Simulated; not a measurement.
BaCuSF in space group P4/nmm (No. 129; Ba on 2c, Cu on 2b, S on 2c, F on 2a) under volume change, plane-wave PAW r²SCAN, shape and atoms relaxed at each volume.

| V (Å³/atom) | E − E(relaxed) (meV/atom) | P (GPa) | gap on the k-mesh (eV) |
|---|---|---|---|
| 17.281 | … | … | … |
| 17.851 | … | … | … |
| 18.421 | 3.8 | 2.18 | 1.85 |
| 18.990 | 0.0 | 0.00 | 1.85 |
| 19.560 | 3.4 | -1.85 | 1.85 |
| 20.130 | 12.8 | -3.39 | 1.85 |
| 20.700 | 27.2 | -4.69 | 1.83 |

Q: Fill in the missing entries.

A: 
- 17.851, E − E(relaxed) (meV/atom): 16.0
- 17.851, P (GPa): 4.77
- 17.851, gap on the k-mesh (eV): 1.84
- 17.281, E − E(relaxed) (meV/atom): 38.3
- 17.281, P (GPa): 7.86
- 17.281, gap on the k-mesh (eV): 1.82

Q: What does a third-order Birch–Murnaghan fit give for V₀, B₀ and B′?

A: V₀ = 18.99 Å³/atom, B₀ = 66.7 GPa, B′ = 4.7.

The first step of the workflow began from a Materials Project structure, measured or hypothetical; the Crystallography Open Database copy checked does not list it. Its standing as an ambient phase is unchecked. Symmetry was held in the r²SCAN relaxation; phonons on a q-mesh show no instability. The run is not spin-polarised. No Hubbard U is applied. Scalar-relativistic: spin–orbit coupling is off unless named, which matters more the heavier the elements.

Potentials: the earlier of the program's two PAW sets. The files were generated under PBE; for other functionals the program regenerates the frozen cores, and for LDA and PBEsol the local potential too.
